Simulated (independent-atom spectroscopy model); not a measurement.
Simulated: specular X-ray reflectivity by Parratt recursion with Névot-Croce roughness and Henke factors; no beam divergence or background; θ is the grazing angle of incidence, not 2θ. Photon energy 17479.3 eV (λ = 0.7093 Å).

Question: A film of Ti lies on GaN (density 6.15 g/cm³, roughness 0.48 nm). What thickness, density and surface roughness give this curve?

(θ (°), log₁₀ R): (0.060, -0.01), (0.070, -0.01), (0.080, -0.01), (0.090, -0.02), (0.100, -0.02), (0.110, -0.03), (0.120, -0.04), (0.130, -0.10), (0.140, -0.50), (0.150, -0.29), (0.160, -0.82), (0.170, -0.78), (0.180, -1.41), (0.190, -2.55), (0.200, -1.51), (0.210, -1.51), (0.220, -2.02), (0.230, -3.19), (0.240, -2.16), (0.250, -1.97), (0.260, -2.21), (0.270, -3.03), (0.280, -3.10), (0.290, -2.48), (0.300, -2.43), (0.310, -2.75), (0.320, -3.78), (0.330, -3.36), (0.340, -2.85), (0.350, -2.83), (0.360, -3.18), (0.370, -4.33), (0.380, -3.73), (0.390, -3.21), (0.400, -3.18), (0.410, -3.51), (0.420, -4.65), (0.430, -4.17), (0.440, -3.58), (0.450, -3.50), (0.460, -3.78), (0.470, -4.73), (0.480, -4.68), (0.490, -3.94), (0.500, -3.81), (0.510, -4.03), (0.520, -4.75), (0.530, -5.22), (0.540, -4.31), (0.550, -4.12)

Answer: The curve was made with thickness 37.9 nm, density 4.1 g/cm³ and roughness 0.98 nm. In a fit the fringe spacing fixes the thickness, the fringe contrast the density (the film is lighter than the substrate, whose critical angle can dominate), and the decay at high angle the roughness. Three successive clear minima on this grid, from 0.42° to 0.53°, give λ/(2Δsin θ) ≈ 37 nm without a refraction correction.
